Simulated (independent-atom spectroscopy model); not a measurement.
# Angle-resolved photoemission from 12 nm B₄C on Si

Model calculation of the angle-resolved photoelectron peak ratio of a uniform film on a substrate, with effective attenuation lengths from TPP-2M inelastic mean free paths (nominal band gaps) corrected for elastic scattering by the single-scattering albedo, Dirac-Hartree-Slater cross sections, magic-angle geometry in the dipole approximation. Angles are from the surface normal. Film B₄C (2.46 g/cm³) on Si (2.33 g/cm³), photon energy 5414.7 eV, peaks B 1s (film) and Si 1s (substrate).

Attenuation lengths: 9.53 nm for the film peak in the film, 6.90 nm for the substrate peak in the film and 6.42 nm in the substrate.

The ratio is R = R∞·[1 − exp(−d/(L_f cos θ))]/exp(−d/(L_s cos θ)), with L_f and L_s the first two lengths and R∞ = 0.04663 the ratio of the bulk signals, which holds the third.

```csv
emission angle (°),film/substrate ratio
0,0.190
10,0.197
20,0.219
30,0.267
40,0.365
45,0.454
50,0.600
55,0.861
```
